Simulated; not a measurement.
ZnS:
```cif
data_S9Zn9
_chemical_formula_sum 'Zn9 S9'
_space_group_name_H-M_alt 'R3m :H'
_space_group_IT_number 160
_space_group_name_Hall 'R 3 -2"'
_cell_length_a 3.84642
_cell_length_b 3.84642
_cell_length_c 28.34526
_cell_angle_alpha 90.000
_cell_angle_beta 90.000
_cell_angle_gamma 120.000
loop_
_atom_site_label
_atom_site_type_symbol
_atom_site_symmetry_multiplicity
_atom_site_Wyckoff_symbol
_atom_site_fract_x
_atom_site_fract_y
_atom_site_fract_z
_atom_site_occupancy
Zn1 Zn 3 a 0.00000 0.00000 0.00003 1
Zn2 Zn 3 a 0.00000 0.00000 0.77774 1
Zn3 Zn 3 a 0.00000 0.00000 0.55546 1
S1 S 3 a 0.00000 0.00000 0.91670 1
S2 S 3 a 0.00000 0.00000 0.47215 1
S3 S 3 a 0.00000 0.00000 0.69457 1
```
(The calculation used a cell of 6 atoms; values per cell refer to that cell.)

Relaxed at zero pressure with DFT-PBE with PAW potentials.

Question: The volume is lowered by 9 % and shape and atoms relax at that volume. What pressure results, and how do the axes share the change?

Answer: 8.0 GPa; a -3.2 %, b -3.2 %, c -2.9 %; the energy rises by 42 meV/atom.

Question: The gap sampled on the k-mesh is 2.06 eV before. And after?

Answer: 2.47 eV.

Question: Give the new structure.

Answer: 
Space group R3m, hexagonal axes (No. 160); a = 3.7243 Å, b = 3.7243 Å, c = 27.5131 Å, α = 90.00°, β = 90.00°, γ = 120.00°

```json
[
 {"atom": "Zn", "site": "3a", "symmetry": "3m", "x": "0.0000", "y": "0.0000", "z": "0.0000"},
 {"atom": "Zn", "site": "3a", "symmetry": "3m", "x": "0.0000", "y": "0.0000", "z": "0.7776"},
 {"atom": "Zn", "site": "3a", "symmetry": "3m", "x": "0.0000", "y": "0.0000", "z": "0.5554"},
 {"atom": "S", "site": "3a", "symmetry": "3m", "x": "0.0000", "y": "0.0000", "z": "0.9168"},
 {"atom": "S", "site": "3a", "symmetry": "3m", "x": "0.0000", "y": "0.0000", "z": "0.4722"},
 {"atom": "S", "site": "3a", "symmetry": "3m", "x": "0.0000", "y": "0.0000", "z": "0.6947"}
]
```

The phase is kept; no other phase was compared at this pressure.

The first step of the workflow began from a Materials Project structure, measured or hypothetical; the Crystallography Open Database files this formula in space group No. 160, but the cells were not matched. It is not the phase usual at ambient conditions (space group No. 186, 216). The PBE relaxation kept the symmetry of its start; its stability against distortions is not shown here.

Potentials: the later of the program's two PAW sets.
